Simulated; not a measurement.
# Ga started on a Pb site and a Pb vacancy, 11.15 Å apart on the ideal sites in rocksalt PbTe, 63 atoms, charge +1

Computed with DFT, PBEsol, PAW, plane waves.

Input:

```yaml
crystal:
  lattice:
    - [12.880000, 0.000000, 0.000000]
    - [0.000000, 12.880000, 0.000000]
    - [0.000000, 0.000000, 12.880000]
  atoms:
    - { symbol: Te, position: [0.246704, 0.999750, 0.002163] }
    - { symbol: Te, position: [0.249622, 0.998371, 0.501385] }
    - { symbol: Te, position: [0.248755, 0.499792, 0.998751] }
    - { symbol: Te, position: [0.244764, 0.501806, 0.498310] }
    - { symbol: Te, position: [0.748888, 0.000475, 0.998370] }
    - { symbol: Te, position: [0.752999, 0.001830, 0.497709] }
    - { symbol: Te, position: [0.749243, 0.499441, 0.000277] }
    - { symbol: Te, position: [0.748937, 0.500193, 0.503418] }
    - { symbol: Te, position: [0.998691, 0.249100, 0.998377] }
    - { symbol: Te, position: [0.000851, 0.249544, 0.500693] }
    - { symbol: Te, position: [0.998850, 0.748963, 0.001263] }
    - { symbol: Te, position: [0.999451, 0.747824, 0.499945] }
    - { symbol: Te, position: [0.501157, 0.249448, 0.999110] }
    - { symbol: Te, position: [0.499878, 0.250999, 0.501622] }
    - { symbol: Te, position: [0.498774, 0.750546, 0.000138] }
    - { symbol: Te, position: [0.500606, 0.748752, 0.500839] }
    - { symbol: Te, position: [0.002302, 0.000733, 0.248815] }
    - { symbol: Te, position: [0.001922, 0.002465, 0.749736] }
    - { symbol: Te, position: [0.001416, 0.499915, 0.249572] }
    - { symbol: Te, position: [0.000096, 0.501097, 0.750289] }
    - { symbol: Te, position: [0.499724, 0.996974, 0.248693] }
    - { symbol: Te, position: [0.501924, 0.001063, 0.750201] }
    - { symbol: Te, position: [0.499401, 0.497323, 0.249804] }
    - { symbol: Te, position: [0.498574, 0.498296, 0.749633] }
    - { symbol: Te, position: [0.251660, 0.249231, 0.249985] }
    - { symbol: Te, position: [0.249115, 0.248317, 0.750008] }
    - { symbol: Te, position: [0.247866, 0.750268, 0.252511] }
    - { symbol: Te, position: [0.247783, 0.755083, 0.750878] }
    - { symbol: Te, position: [0.750419, 0.250722, 0.247870] }
    - { symbol: Te, position: [0.747716, 0.251042, 0.751288] }
    - { symbol: Te, position: [0.748690, 0.751290, 0.248859] }
    - { symbol: Te, position: [0.751107, 0.750968, 0.749959] }
    - { symbol: Pb, position: [0.999137, 0.998243, 0.498226] }
    - { symbol: Pb, position: [0.000524, 0.501513, 0.002762] }
    - { symbol: Pb, position: [0.001252, 0.502207, 0.497859] }
    - { symbol: Pb, position: [0.501845, 0.000596, 0.000800] }
    - { symbol: Pb, position: [0.499514, 0.000844, 0.501043] }
    - { symbol: Pb, position: [0.499725, 0.496987, 0.999691] }
    - { symbol: Pb, position: [0.250252, 0.249694, 0.000717] }
    - { symbol: Pb, position: [0.249546, 0.253069, 0.497935] }
    - { symbol: Pb, position: [0.249795, 0.750795, 0.002563] }
    - { symbol: Pb, position: [0.251088, 0.750659, 0.497710] }
    - { symbol: Pb, position: [0.747021, 0.248815, 0.000650] }
    - { symbol: Pb, position: [0.750953, 0.247881, 0.499654] }
    - { symbol: Pb, position: [0.746926, 0.751262, 0.002811] }
    - { symbol: Pb, position: [0.751897, 0.747675, 0.500080] }
    - { symbol: Pb, position: [0.250636, 0.001856, 0.252558] }
    - { symbol: Pb, position: [0.249757, 0.001767, 0.749508] }
    - { symbol: Pb, position: [0.251463, 0.499443, 0.250054] }
    - { symbol: Pb, position: [0.250638, 0.498125, 0.748003] }
    - { symbol: Pb, position: [0.750254, 0.998779, 0.250332] }
    - { symbol: Pb, position: [0.749757, 0.000203, 0.749719] }
    - { symbol: Pb, position: [0.749168, 0.495955, 0.249174] }
    - { symbol: Pb, position: [0.749882, 0.500993, 0.748723] }
    - { symbol: Pb, position: [0.999474, 0.250924, 0.248281] }
    - { symbol: Pb, position: [0.001316, 0.250972, 0.751246] }
    - { symbol: Pb, position: [0.997271, 0.751784, 0.246845] }
    - { symbol: Pb, position: [0.001641, 0.747645, 0.749859] }
    - { symbol: Pb, position: [0.499055, 0.248256, 0.249163] }
    - { symbol: Pb, position: [0.498616, 0.250298, 0.751302] }
    - { symbol: Pb, position: [0.500017, 0.749821, 0.249532] }
    - { symbol: Pb, position: [0.497596, 0.749226, 0.750961] }
    - { symbol: Ga, position: [0.498385, 0.505620, 0.502634] }
  symmetry: { detect: false }
kpoints:
  mp_grid: { grid: [1, 1, 1], shift: [0.25, 0.25, 0.25] }
hamiltonian:
  xc: pbesol
total_charge: 1
scf:
  occupations: { method: fermi_dirac, width: 0.01 }
relax:
  f_tol: 0.03
  max_steps: 80
  escape_saddle: false
  adjacent_minimum: "off"
output:
  forces: true
  eigenvalues: true
  populations: true
  charged_corrections: { epsilon: 400 }
```

Launch command:

```sh
dft run in.yaml --threads 4 --pin off --max-ram 42750MiB --runs-dir r --events-out ev --progress --plain --backend cuda --devices 0, --max-vram 37GiB
```

Output (machine lines and repeated set-up lines are left out; […] marks rows cut from tables):

```
Pseudopotentials: kind: paw
Functional definition: PBEsol
  exchange = pbesol_x
  correlation = pbesol_c
Crystal: 63 atoms, lattice volume = 2136.720 Å³
Basis set: ecut = 420 eV, 41851 PW (Γ), exchange–correlation on 180×180×180 points (8 copies of the dense FFT grid, shifted against one another)
Bands: 567, of which v1, the nominal top of the filled ones, is band 472 counted from 1 (471 counted from 0)
Symmetry: 1 space group operations
k-points: 1
Non-local potential: Te, projectors of the file, l = 0: 2, l = 1: 2, l = 2: 2, l = 3: 2
Non-local potential: Pb, projectors of the file, l = 0: 2, l = 1: 2, l = 2: 2, l = 3: 2
Non-local potential: Ga, projectors of the file, l = 0: 2, l = 1: 2, l = 2: 3, l = 3: 1
PAW form: soft (Blöchl's): semilocal exchange-correlation on the pseudo side does not see the compensation charge
[…]
Initial density: superposition of atomic densities (neutral atoms scaled as one to the charged cell's electrons: chi_scale 0, normalization atom), corrected by the library's trained network
Initial wavefunctions: pseudopotential atomic-orbital guess
Functional: x = pbesol(κ = 0.804, μ = 0.12345679012345678), c = pbesol(β = 0.046)
SCF iter   1: F=—  HF=-577268.901691 eV  |F-HF|=—  |Δ(HF+E_count)|=         —  Δρ=3.34e-3  dr2=1.08e0  ethr=1.77e-3  ⟨swp⟩=6.0  Hψ=2100  notcnv=0  defer=47
[…]
SCF iter   2: F=—  HF=-577268.753866 eV  |F-HF|=—  |Δ(HF+E_count)|=   1.48e-1  Δρ=1.77e-3  dr2=2.45e-1  ethr=1.15e-4  ⟨swp⟩=3.0  Hψ=660  notcnv=0  defer=89
[…]
SCF 1 converged in 12 iterations: F = -577268.716280 eV  dr2 = 1.63e-5
[…]
relax step   1: F+E_penalty+E_count = -577268.71628010 eV  Δ(F+E_penalty+E_count) = +0.000e0 eV  max|allowed force component| = 4.821e-1 eV/Å  Δτ_max = 0.0000 Å  (12 SCF iters, dr2 threshold 2.25e-5 eV, accepted)
Initial density: handed on by an earlier stage of this run
Initial wavefunctions: those handed on with the density
[…]
[…]
relax step   2: F+E_penalty+E_count = -577269.07312753 eV  Δ(F+E_penalty+E_count) = -3.568e-1 eV  max|allowed force component| = 1.854e-1 eV/Å  Δτ_max = 0.1721 Å  (10 SCF iters, dr2 threshold 1.45e-5 eV, accepted)
[…]
relax step   3: F+E_penalty+E_count = -577269.14374445 eV  Δ(F+E_penalty+E_count) = -7.062e-2 eV  max|allowed force component| = 1.289e-1 eV/Å  Δτ_max = 0.1050 Å  (9 SCF iters, dr2 threshold 2.15e-6 eV, accepted)
[…]
relax step   4: F+E_penalty+E_count = -577269.17298104 eV  Δ(F+E_penalty+E_count) = -2.924e-2 eV  max|allowed force component| = 5.414e-2 eV/Å  Δτ_max = 0.0855 Å  (8 SCF iters, dr2 threshold 2.46e-6 eV, accepted)
[…]
relax step   5: F+E_penalty+E_count = -577269.18724379 eV  Δ(F+E_penalty+E_count) = -1.426e-2 eV  max|allowed force component| = 6.259e-2 eV/Å  Δτ_max = 0.0667 Å  (11 SCF iters, accepted)
[…]
relax step   6: F+E_penalty+E_count = -577269.21906291 eV  Δ(F+E_penalty+E_count) = -3.182e-2 eV  max|allowed force component| = 8.352e-2 eV/Å  Δτ_max = 0.1955 Å  (12 SCF iters, accepted)
[…]
relax step   7: F+E_penalty+E_count = -577269.24601352 eV  Δ(F+E_penalty+E_count) = -2.695e-2 eV  max|allowed force component| = 5.098e-2 eV/Å  Δτ_max = 0.1951 Å  (8 SCF iters, dr2 threshold 6.98e-6 eV, accepted)
[…]
relax step   8: F+E_penalty+E_count = -577269.25406399 eV  Δ(F+E_penalty+E_count) = -8.050e-3 eV  max|allowed force component| = 7.225e-2 eV/Å  Δτ_max = 0.1258 Å  (10 SCF iters, dr2 threshold 9.68e-7 eV, accepted)
[…]
relax step   9: F+E_penalty+E_count = -577269.25791939 eV  Δ(F+E_penalty+E_count) = -3.855e-3 eV  max|allowed force component| = 6.507e-2 eV/Å  Δτ_max = 0.0975 Å  (8 SCF iters, dr2 threshold 1.95e-6 eV, accepted)
[…]
SCF 10 converged in 7 iterations: F = -577269.259383 eV  dr2 = 1.40e-6
  greatest PAW one-centre occupation: 0.998 electrons in one spin orbital (limit 2), on the Te atom at site 15 (counted from 0), in its partial waves of l = 2
relax step  10: F+E_penalty+E_count = -577269.25938282 eV  Δ(F+E_penalty+E_count) = -1.463e-3 eV  max|allowed force component| = 9.569e-2 eV/Å  Δτ_max = 0.0251 Å  (7 SCF iters, dr2 threshold 3.43e-6 eV, accepted)
[…]
preconditioner: auto → LDOS  [metal: Δε(μ)=0.000 eV  Ē_g=13.885 eV  σ=0.010 eV  W_gap=0.00  n_scr=460 (ndim 8)  ℏωp=20.1 eV  f_vac=0.020  D(μ)=100.00/eV (n_scr^D=894)  β→1.0]
[…]
SCF 11 converged in 7 iterations: F = -577269.262602 eV  dr2 = 2.15e-6
relax step  11: F+E_penalty+E_count = -577269.26260247 eV  Δ(F+E_penalty+E_count) = -3.220e-3 eV  max|allowed force component| = 7.190e-3 eV/Å  Δτ_max = 0.0184 Å  (7 SCF iters, dr2 threshold 7.43e-6 eV, accepted)
[…]
preconditioner: auto → LDOS  [metal: Δε(μ)=0.000 eV  Ē_g=13.883 eV  σ=0.010 eV  W_gap=0.00  n_scr=460 (ndim 8)  ℏωp=20.1 eV  f_vac=0.020  D(μ)=100.00/eV (n_scr^D=894)  β→1.0]
[…]
SCF iter   4: F=—  HF=-577269.262604 eV  |F-HF|=—  |Δ(HF+E_count)|=   1.56e-7  Δρ=1.30e-6  dr2=1.53e-7  ethr=9.51e-11  ⟨swp⟩=2.0  Hψ=951  notcnv=0
SCF iter   5: F=-577269.262604 eV  HF=-577269.262604 eV  |F-HF|=3.48e-8  |Δ(HF+E_count)|=   1.87e-8  Δρ=7.78e-7  dr2=4.10e-8  ethr=1.06e-11  ⟨swp⟩=4.0  Hψ=1624  notcnv=0
SCF 12 converged in 5 iterations: F = -577269.262604 eV  dr2 = 4.10e-8
relax step  12: F+E_penalty+E_count = -577269.26260386 eV  Δ(F+E_penalty+E_count) = -1.394e-6 eV  max|allowed force component| = 7.564e-3 eV/Å  Δτ_max = 0.0000 Å  (5 SCF iters, accepted)
SCF converged after 5 iterations
Free energy (F): -577269.262604 eV
Harris-Foulkes:  -577269.262604 eV  (|F-HF|=3.48e-8)
Internal energy: -577269.234878 eV  (E = F + TS)
E sigma→0 (E₀):  -577269.248741 eV
Entropy (-TS):   -0.027726 eV (-0.440 meV/atom)
Fermi energy:    8.263898 eV
--- Per-component energies (eV) ---
  E_band       = -10362.413615
  E_kinetic    = 14523.294765
  E_local      = -77833.029523  (includes V_loc(G=0)·N_el)
  E_nonlocal   = 1137.319965
  E_hartree    = 40879.909157
  E_xc         = -10581.788663
  E_vxc        = -7364.109848  (∫ρ·V_xc dr)
  E_paw        = -456297.942685  (= ΣΔE_a)
  E_vpaw       = -22585.702663  (= ΣTr[D̂ρ^β])
  E_aug_tail   = -0.004913  (compensation charges beyond the density's cutoff)
  E_ewald      = -89111.713544
  E_core_change = 14.720562  (= ΣΔE_core)
  E_smearing   = -0.027726  (= −TS)
  E_closure    = -0.000000  (closes the sum)
  E_deformation_potential = 13.834934  (in the stress; not in F)
  Σ components = -577269.262604   (vs F -577269.262604, Δ=0.00e0)
--- Forces (eV/Å), atoms counted from 1 ---
  atom   1  Te    -0.00011578     0.00013500     0.00067415
  atom   2  Te    -0.00006574    -0.00003336     0.00207314
  atom   3  Te    -0.00040409     0.00120405     0.00068152
  atom   4  Te    -0.00486440    -0.00214758    -0.00262010
  atom   5  Te    -0.00072864    -0.00030977    -0.00014457
  atom   6  Te     0.00106457    -0.00123918     0.00015642
  atom   7  Te     0.00054291    -0.00053085    -0.00118828
  atom   8  Te    -0.00108909    -0.00101895     0.00045211
  atom   9  Te     0.00064842    -0.00028716     0.00041163
  atom  10  Te     0.00013855    -0.00066515     0.00158232
  atom  11  Te    -0.00009781    -0.00081568     0.00006702
  atom  12  Te    -0.00141233     0.00008910     0.00059820
  atom  13  Te     0.00164265    -0.00075503     0.00026399
  atom  14  Te    -0.00147623    -0.00545590    -0.00140107
  atom  15  Te     0.00001003    -0.00007547    -0.00144478
  atom  16  Te    -0.00124650    -0.00164739    -0.00111418
  atom  17  Te     0.00063372    -0.00009475     0.00060947
  atom  18  Te     0.00018809     0.00002030    -0.00000852
  atom  19  Te     0.00019075     0.00080118     0.00013894
  atom  20  Te    -0.00149212     0.00001390     0.00081470
  atom  21  Te     0.00233236     0.00002777    -0.00002920
  atom  22  Te     0.00044103    -0.00163812     0.00117039
  atom  23  Te    -0.00255592    -0.00206133    -0.00502942
  atom  24  Te     0.00033972    -0.00010706    -0.00054223
  atom  25  Te    -0.00216997    -0.00287467    -0.00191334
  atom  26  Te    -0.00298356    -0.00342417    -0.00407976
  atom  27  Te    -0.00366987    -0.00528034    -0.00359483
  atom  28  Te    -0.00197823    -0.00243991    -0.00145319
  atom  29  Te    -0.00420127    -0.00335088    -0.00255773
  atom  30  Te    -0.00183774    -0.00101984    -0.00189313
  atom  31  Te    -0.00141622    -0.00217858    -0.00156123
  atom  32  Te    -0.00066256    -0.00069142    -0.00066283
  atom  33  Pb    -0.00493561    -0.00418523    -0.00730706
  atom  34  Pb    -0.00520623    -0.00664828    -0.00547739
  atom  35  Pb     0.00181706     0.00083648     0.00022898
  atom  36  Pb    -0.00756363    -0.00470725    -0.00561157
  atom  37  Pb    -0.00115806     0.00386895    -0.00006201
  atom  38  Pb    -0.00018180     0.00065013     0.00225420
  atom  39  Pb     0.00107104     0.00171011     0.00169209
  atom  40  Pb     0.00342685     0.00303511     0.00306703
  atom  41  Pb     0.00392443     0.00261532     0.00182975
  atom  42  Pb     0.00014904     0.00261705     0.00028207
  atom  43  Pb     0.00209306     0.00339320     0.00235940
  atom  44  Pb    -0.00010004     0.00011612     0.00058930
  atom  45  Pb     0.00059703     0.00047176     0.00284403
  atom  46  Pb     0.00323183     0.00358489     0.00023242
  atom  47  Pb     0.00112095     0.00217074     0.00104712
  atom  48  Pb     0.00340922     0.00184347     0.00154200
  atom  49  Pb     0.00444835     0.00368225     0.00375692
  atom  50  Pb     0.00080286     0.00137676    -0.00063856
  atom  51  Pb     0.00190365     0.00204852     0.00303473
  atom  52  Pb     0.00007506     0.00203698     0.00019548
  atom  53  Pb    -0.00054644     0.00138197     0.00045433
  atom  54  Pb     0.00316636     0.00056875     0.00319966
  atom  55  Pb     0.00176710     0.00169249     0.00083387
  atom  56  Pb     0.00245723     0.00287231     0.00189070
  atom  57  Pb     0.00193676     0.00262976     0.00252116
  atom  58  Pb     0.00322881    -0.00018231    -0.00063580
  atom  59  Pb     0.00337757     0.00302626     0.00323795
  atom  60  Pb     0.00080839    -0.00062609     0.00004102
  atom  61  Pb     0.00010383     0.00254013    -0.00057939
  atom  62  Pb     0.00042608     0.00457309     0.00422202
  atom  63  Ga     0.00065112    -0.00110141     0.00051346
  max |Σ_I F_I| component: 4.08e-5 eV/Å
--- Charged-cell corrections in eV (Makov–Payne, q = +1.000 e, ε = 400.000) ---
  F (periodic)     = -577269.262604  (uncorrected; the corrections below are reported, never added to it)
  E_corr1          = +0.003965  (monopole, q²α_M/2εL)
  F Makov-Payne    = -577269.258639  (F + E_corr1; no measured alignment; for a localised charge, not one spread in a band: unchecked)
--- Band table (eV) ---
  k-point 0: bands = ["-28.2004", "-28.1994", "-28.1991", "-28.1817", "-28.1808", "-28.1806", "-28.1628", "-28.1620", "-28.1615", "-28.1198", "-28.1191", "-28.1189", "-28.1138", "-28.1130", "-28.1129", "-27.8693", "-27.8691", "-27.8680", "-27.8676", "-27.8674", "-27.8664", "-27.8645", "-27.8644", "-27.8635", "-27.8472", "-27.8471", "-27.8470", "-27.8469", "-27.8469", "-27.8464", "-27.8463", "-27.8 …
--- Relaxed structure (12 steps of the walk, 12 accepted, 0 SCFs on fresh bases) ---
  F+E_penalty+E_count = -577269.26260386 eV   max|allowed force component| = 7.564e-3 eV/Å
  atoms:
    - { symbol: Te, position: [0.24677356321758787, 0.9977791757970137, -0.0022470772753379145] }
    - { symbol: Te, position: [0.250154391673211, 0.9961503541066046, 0.4976110908582214] }
    - { symbol: Te, position: [0.2501601258200545, 0.49765610491643864, 0.9961781607391734] }
    - { symbol: Te, position: [0.26014851122468774, 0.4968685837661688, 0.49690348479529084] }
    - { symbol: Te, position: [0.7471465671396482, -0.0012001480870354611, 0.9987286009459089] }
    - { symbol: Te, position: [0.7467572966728788, -0.0006754316741808467, 0.4981989073007283] }
    - { symbol: Te, position: [0.7467481359919041, 0.49829181323833405, -0.0007730692467680083] }
    - { symbol: Te, position: [0.7357961933613089, 0.4993713437972367, 0.4992330010904154] }
    - { symbol: Te, position: [0.997429787371422, 0.2470984938033094, 0.9977525299856255] }
    - { symbol: Te, position: [-0.004133880000764832, 0.2504739103088735, 0.49761305711329334] }
    - { symbol: Te, position: [0.9984112852859793, 0.7474758072438076, -0.0012267509164683456] }
    - { symbol: Te, position: [0.9989870579180473, 0.7470687944775497, 0.4982306071144968] }
    - { symbol: Te, position: [0.49730629328364184, 0.2505049304106622, 0.9961441766731087] }
    - { symbol: Te, position: [0.4965714459388646, 0.26037706280313544, 0.4968458053433135] }
    - { symbol: Te, position: [0.49789851764776805, 0.7470989938432925, -0.0007212948476292999] }
    - { symbol: Te, position: [0.49901254111217097, 0.7362734182117368, 0.49930105756001414] }
    - { symbol: Te, position: [-0.0025476584752057783, -0.002194804294702505, 0.24696339768430972] }
    - { symbol: Te, position: [-0.0015811090003803989, -0.001176376772847622, 0.7473377614427776] }
    - { symbol: Te, position: [-0.004111173687388704, 0.49768283746467484, 0.2504277661865614] }
    - { symbol: Te, position: [-0.0010543244482052662, 0.49830135169476525, 0.7470189673367458] }
    - { symbol: Te, position: [0.4973124450547452, 0.9961582125356053, 0.25043320417078857] }
    - { symbol: Te, position: [0.49789546231783505, -0.0006831671635367354, 0.7470299865807855] }
    - { symbol: Te, position: [0.4966091552516038, 0.4968757919192259, 0.2604475540472863] }
    - { symbol: Te, position: [0.4989533821302339, 0.49934420627254866, 0.7360272890030871] }
    - { symbol: Te, position: [0.24673362487542294, 0.24709668541400032, 0.24702543141650277] }
    - { symbol: Te, position: [0.24819640337340024, 0.24858552425262048, 0.7455265058699413] }
    - { symbol: Te, position: [0.2482532122240339, 0.7455997592060211, 0.24855342924099602] }
    - { symbol: Te, position: [0.2500096071786265, 0.7474422575575763, 0.7473920778382607] }
    - { symbol: Te, position: [0.745235290917206, 0.2485727182281931, 0.24848569829679884] }
    - { symbol: Te, position: [0.7470525654124432, 0.25037383777394495, 0.7473497117502639] }
    - { symbol: Te, position: [0.7470920193392219, 0.7474271350926981, 0.2503157882865115] }
    - { symbol: Te, position: [0.7484713393697209, 0.7488466092646606, 0.7487813145333179] }
    - { symbol: Pb, position: [1.001881198069539, 1.0021359659243523, 0.49818239702370665] }
    - { symbol: Pb, position: [0.0018604761035470136, 0.4982646770321627, 0.0021419528722975262] }
    - { symbol: Pb, position: [0.018773294616988557, 0.5006502559325627, 0.500654354739096] }
    - { symbol: Pb, position: [0.49796848547352984, 0.0021737911324415204, 0.0021604560410653315] }
    - { symbol: Pb, position: [0.5004182934045497, 0.018994407733647904, 0.5006659459798861] }
    - { symbol: Pb, position: [0.5003832780030815, 0.5006871644595786, 1.0190491030979754] }
    - { symbol: Pb, position: [0.24510750340031284, 0.24540758671938603, -0.0022399007969768924] }
    - { symbol: Pb, position: [0.24782551441773518, 0.24807590907005908, 0.49692645875778224] }
    - { symbol: Pb, position: [0.24598483230756304, 0.7532533497499887, 0.00031891416300720144] }
    - { symbol: Pb, position: [0.24912634494081026, 0.7485846937738394, 0.5003024675433883] }
    - { symbol: Pb, position: [0.7529396868398435, 0.24638551434843373, 0.0002536955516753294] }
    - { symbol: Pb, position: [0.7483662846656619, 0.24947307706995855, 0.5002412606469441] }
    - { symbol: Pb, position: [0.754452131396006, 0.7548328846802995, 0.0026390785557505914] }
    - { symbol: Pb, position: [0.7557851746893497, 0.7560932329101034, 0.502927922521637] }
    - { symbol: Pb, position: [0.24514271072038604, -0.002218764360546741, 0.2454459493424781] }
    - { symbol: Pb, position: [0.24602264784484595, 0.0003436989860160122, 0.7532859023590766] }
    - { symbol: Pb, position: [0.24780700123254454, 0.4969468322297252, 0.24812489194477577] }
    - { symbol: Pb, position: [0.2490676928916647, 0.5003001250463086, 0.7487110991969302] }
    - { symbol: Pb, position: [0.7529718283091178, 1.0003223639935506, 0.246333382289712] }
    - { symbol: Pb, position: [0.7544786539841608, 0.0027167445997502396, 0.7547810287035822] }
    - { symbol: Pb, position: [0.7484052962636161, 0.5002809621873867, 0.24936564683035525] }
    - { symbol: Pb, position: [0.7557193654713895, 0.5029726631000361, 0.7560008949773838] }
    - { symbol: Pb, position: [0.9974588868800318, 0.2454416395337516, 0.24544249958536293] }
    - { symbol: Pb, position: [-4.6754245355414927e-5, 0.24643910376783087, 0.7532762606797627] }
    - { symbol: Pb, position: [1.0000134319242127, 0.7532857817945218, 0.24640240961994894] }
    - { symbol: Pb, position: [0.002312058231347646, 0.7549004036495979, 0.7548756303467095] }
    - { symbol: Pb, position: [0.49661493733738354, 0.24808813785955083, 0.2481091204189735] }
    - { symbol: Pb, position: [0.49993213639590817, 0.24947415258455866, 0.7486365965452532] }
    - { symbol: Pb, position: [0.4999990523897647, 0.7485889685393083, 0.24943830077490947] }
    - { symbol: Pb, position: [0.5025932209094334, 0.7560619399103069, 0.7560503612436104] }
    - { symbol: Ga, position: [0.5352332596393052, 0.535704950633136, 0.5354737475256187] }
--- Löwdin populations: 63 sites ---
  site symbol       q [e]
     0     Te     16.1260
     1     Te     16.1220
[…]
    61     Pb     13.7892
    62     Ga     13.1338
  spilling = 0.001880 (of n_electrons = 944.000000)
```

Total energies depend on the potentials used, so only differences within one code and one set of settings carry meaning.

One k point and one spin start were run, so the state needn't be the lowest, and an added charge can sit in a band of the host. Here the gap at the Fermi level is small or a level is partly filled: electrons or holes probably sit in a band, so the moment and any printed charge correction needn't be those of a localised defect.

Time: 25 s of wall time on one NVIDIA H100 with 4 processor threads, on a host shared with other runs; peak host memory 1.9 GiB.
